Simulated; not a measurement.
# SrTl: reading a single point

```xyz
2
Lattice="0.0000 3.1812 3.1812 3.1812 0.0000 3.1812 3.1812 3.1812 0.0000" Properties=species:S:1:pos:R:3 pbc="T T T"
Sr    0.0000    0.0000    0.0000
Tl    3.1812    3.1812    3.1812
```

Level: r2SCAN, no spin polarisation; 500 eV; 9×9×9 Γ-centred mesh; fermi-dirac occupations (width 0.1 eV); the program, fixed geometry.

Q: What is the formation energy?

A: -0.07 eV an atom against the elements' usual phases (free molecules for gases, crystals otherwise, with no correction for O₂ or N₂), so it is bound against them; other compounds may still compete. Relaxing would lower it.

Q: How is the charge shared?

A: Bader charges in e: Sr +1.26, Tl -1.26. In the mean Sr gives up most and Tl takes most.

Q: What happens at the Fermi level?

A: It is a metal, with about 1.6 states/eV a cell as the mean within 0.25 eV of the Fermi level, mostly Tl p (80 %).

Q: What do density and ELF say about some of the short contacts?

A: Sr–Tl at 3.18 Å: least valence density 0.13 e/Å³ and ELF 0.09 there. Both are smooth PAW fields, read partly inside the augmentation spheres.

Origin: a known structure type with other elements, at an estimated volume, so it need not be a known compound.

Cost: the run behind this (2 atoms in its input) took 17 s (wall time) on one thread (processor not recorded). The program was a development build.
